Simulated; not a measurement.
Mo$_{2}$N (anti-anatase, I4_1/amd) at seven volumes, PBE (plane waves, PAW), shape and atoms relaxed at each. One row is withheld.

```
V (Å³/atom)  P (GPa)
-----------  -------
11.012         34.22
11.375         20.88
11.738          9.56
12.101          0.00
12.465         -8.02
12.828        -14.66
13.191             ?
```

Task: Fit the shown pressures and predict the withheld one.

Result: P = (3/2)B₀(x^(7/2) − x^(5/2))[1 + (3/4)(B′ − 4)(x − 1)] with x = (V₀/V)^(2/3). Least squares on the six rows gives V₀ = 12.103 Å³/atom, B₀ = 290 GPa, B′ = 4.73. At V = 13.191, x = 0.9442 and P = -20.38 GPa. The run itself gave -20.15 GPa.

The workflow started from a Materials Project entry (that database holds measured and hypothetical structures alike); the Crystallography Open Database files this formula in space group No. 141, but the cells were not matched. Its standing as an ambient phase is unchecked. The PBE relaxation kept the symmetry of its start; its stability against distortions is not shown here. The run is not spin-polarised.

Potentials: the later of the program's two PAW sets.
